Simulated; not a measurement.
Si$_{2}$Mo:
```yaml
crystal:
  lattice:
    - [0.00000, 3.98093, 4.36100]
    - [2.28609, 0.00000, 4.36100]
    - [2.28609, 3.98093, 0.00000]
  atoms:
    - { symbol: Si, position: [0.66410, 0.33590, 0.66410] }
    - { symbol: Si, position: [0.33590, 0.66410, 0.33590] }
    - { symbol: Si, position: [0.58590, 0.91410, 0.58590] }
    - { symbol: Si, position: [0.91410, 0.58590, 0.91410] }
    - { symbol: Mo, position: [0.00000, 0.00000, 0.00000] }
    - { symbol: Mo, position: [0.25000, 0.25000, 0.25000] }
```

Relaxed with PBEsol. Special points in fractions of this cell's reciprocal vectors: Γ (0.000, 0.000, 0.000); Y (0.500, 0.000, 0.500); T (1.000, 0.500, 0.500); Z (0.500, 0.500, 0.000); Σ0 (0.000, 0.401, 0.401); U0 (1.000, 0.599, 0.599); C0 (0.500, 0.236, 0.736); A0 (0.500, 0.764, 0.264); L (0.500, 0.500, 0.500).

Problem. List the band energies nearest the Fermi level at these points for PBEsol (plane waves, PAW).

Solution. In eV from the Fermi level; about four levels below and three above (degenerate sets whole), none deeper than 8.9 eV; points with the same levels are listed once.

```
k                     below                above
--  -----------------------  -------------------
Γ   -3.26 -2.42 -2.26 -2.13       0.30 2.28 2.54
Y   -2.89 -2.89 -0.47 -0.47  2.34 2.34 2.67 2.67
T   -2.51 -2.51 -1.14 -1.14  1.12 1.12 2.48 2.48
Z   -2.09 -2.09 -1.46 -1.46  2.61 2.61 2.86 2.86
Σ0  -1.88 -1.86 -1.07 -1.05       0.41 1.46 2.54
C0  -2.82 -2.82 -0.15 -0.15  0.94 0.94 1.92 1.92
L   -2.17 -1.83 -0.54 -0.04       0.31 1.10 1.75
```

Space group Fddd. The start of the workflow was typed in or built on a structure type; neither database checked (COD, Materials Project) lists it. It is not the phase usual at ambient conditions (space group No. 139). The PBEsol relaxation kept the symmetry of its start; whether a distortion lowers the energy is not shown. The run is not spin-polarised. Scalar-relativistic: spin–orbit coupling is off unless named, which matters more the heavier the elements.

Potentials: the earlier of the program's two PAW sets. The files were generated under PBE; for other functionals the program regenerates the frozen cores, and for LDA and PBEsol the local potential too.
